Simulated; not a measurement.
# Does relaxation matter for the field gradients of TiO2 with Bi replacing Ti?

Start: a supercell of TiO2 (rutile type, P4_2/mnm) built from a structure deposited in the COD, with all atoms left at the host's positions.

Space group Pmmm (No. 47); a = 6.4944, b = 6.4944, c = 8.8722 Å.

```csv
site,Wyckoff,site symmetry,x,y,z
Bi,1a,mmm,0.0000,0.0000,0.0000
Ti2,2q,mm2,0.0000,0.0000,0.3333
Ti4,1f,mmm,0.5000,0.5000,0.0000
Ti5,2t,mm2,0.5000,0.5000,0.3333
Ti7,2s,mm2,0.5000,0.0000,0.1667
Ti8,1d,mmm,0.5000,0.0000,0.5000
Ti10,2r,mm2,0.0000,0.5000,0.1667
Ti11,1g,mmm,0.0000,0.5000,0.5000
O13,2i,2mm,0.3050,0.0000,0.0000
O14,4w,.m.,0.3050,0.0000,0.3333
O16,2k,2mm,0.8050,0.5000,0.0000
O17,4x,.m.,0.8050,0.5000,0.3333
O19,4v,m..,0.5000,0.3050,0.1667
O20,2p,m2m,0.5000,0.3050,0.5000
O22,4u,m..,0.0000,0.8050,0.1667
O23,2n,m2m,0.0000,0.8050,0.5000
```

One atom of each set is listed.

Computed with an electronic-structure code: DFT, PBE, plane waves and PAW, scalar-relativistic, collinear spin, 420 eV cutoff, Γ-centred 3×3×2 k-points, Fermi–Dirac smearing 0.01 eV. Start moments as typed (μB): 1 on each Bi, none on the rest.

The largest force at the start is 3.8 eV/Å. Relaxing the ions at fixed cell moves them by 0.213 Å at most (atom 34, O) and 0.080 Å rms.

```
site  moved (Å)                   first shell before               first shell after  V_zz before (10²¹ V/m²)  η before
  Bi      0.000                   6 O at 1.95–1.98 Å              6 O at 2.08–2.15 Å                   -13.38      0.67
 Ti2      0.078                   6 O at 1.95–1.98 Å              6 O at 1.90–1.98 Å                    -3.21      0.35
 Ti5      0.005                   6 O at 1.95–1.98 Å              6 O at 1.95–1.96 Å                    -2.07      0.36
 Ti7      0.064                   6 O at 1.95–1.98 Å              6 O at 1.91–1.98 Å                    -2.44      0.71
Ti10      0.023                   6 O at 1.95–1.98 Å              6 O at 1.91–1.96 Å                    -2.82      0.34
Ti11      0.000                   6 O at 1.95–1.98 Å              6 O at 1.94–1.96 Å                    -2.15      0.23
 O13      0.103       2 Ti at 1.95 Å, 1 Bi at 1.98 Å  2 Ti at 1.93 Å, 1 Bi at 2.08 Å                     6.96      0.52
 O17      0.035                  3 Ti at 1.95–1.98 Å             3 Ti at 1.94–1.96 Å                     2.27      0.95
 O20      0.013                  3 Ti at 1.95–1.98 Å             3 Ti at 1.95–1.97 Å                     2.33      0.96
 O22      0.213  2 Ti at 1.95–1.98 Å, 1 Bi at 1.95 Å  2 Ti at 1.91 Å, 1 Bi at 2.15 Å                     6.14      0.79
 O23      0.022                  3 Ti at 1.95–1.98 Å             3 Ti at 1.90–1.96 Å                    -2.27      0.76
```

(1) What are V_zz and η after the relaxation?

Answers

(1) 

| site | V_zz after | η after | change of V_zz |
| --- | --- | --- | --- |
| Bi | 13.61 | 0.72 | – |
| Ti2 | 4.31 | 0.10 | – |
| Ti5 | -1.43 | 0.74 | +0.64 |
| Ti7 | -3.79 | 0.22 | -1.35 |
| Ti10 | 3.05 | 0.79 | – |
| Ti11 | -1.72 | 0.74 | +0.43 |
| O13 | 7.70 | 0.49 | +0.74 |
| O17 | -2.90 | 0.79 | – |
| O20 | -2.71 | 0.88 | – |
| O22 | 5.52 | 0.65 | -0.62 |
| O23 | 2.46 | 0.19 | – |

The largest change of V_zz along a kept axis is on Ti7, from -2.44 to -3.79. The whole tensor moves most on Bi, by 22.87 along its most changed direction. In per cent, |V_zz| changes by -31 to +55 on Ti, -10 to +11 on O (all sites that start above 2, bar those whose gradient vanishes or changes sign or whose main axis turns by over 40°). Where |V_zz| stays above 0.1 and the axes keep their order, η moves most on Ti11, from 0.23 to 0.74. On Ti5 V_xx and V_yy change places (or their axes turn by over 50°), so the two values of η hide a larger change. On Bi, Ti2, Ti10, O20, O17, O23 the largest principal value lies along another axis in the second run, so the two V_zz can't be compared directly. The table leaves out 5 of the 16 sites, with |V_zz| up to 2.60; their tensors move by 0.41 at most along any direction. The statements above cover all sites. The host's own positions weren't relaxed first, so part of the change far from the defect can be the host's relaxation.

The defect repeats with the cell of 36 atoms, so it feels its images: sites between two images don't show the values beside a lone defect, and zeros or small values of η there can come from the images' arrangement. O and Ti carry a gradient in the pure host already, so the values there aren't the defect's effect alone. The defect cell has no gap above 0.1 eV on its mesh, so the values can hang on the smearing and the k-mesh. Spin–orbit coupling is left out, which by the program's warning shifts gradients at and beside heavy atoms such as Bi by some per cent, and by up to a factor of two. The cell keeps the host's lattice, where the PBE pressure is 14 GPa. The run lost most of its start moments on Bi; a state with other moments may lie lower.
Before: The neighbours have not yet relaxed around the defect (largest force 3.8 eV/Å), so the values at and beside it are those of a strained start, not of the defect in a real crystal.
After: The relaxation keeps the site symmetry mmm of the start, so the impurity can't leave its site; a distortion that would localise the partly filled state isn't explored.

Timing: of two timed runs behind this (inputs of 36 atoms), the shorter needed 53 s of wall time and the longer 2.7 min, on 4 threads of Arm Neoverse V2. Launch command: `dft run input.yaml --threads 4 --pin off --max-ram 8192MiB --backend cpu --events-out ev --progress --plain --runs-dir out`. The machines were shared with other jobs. The program was a development build.
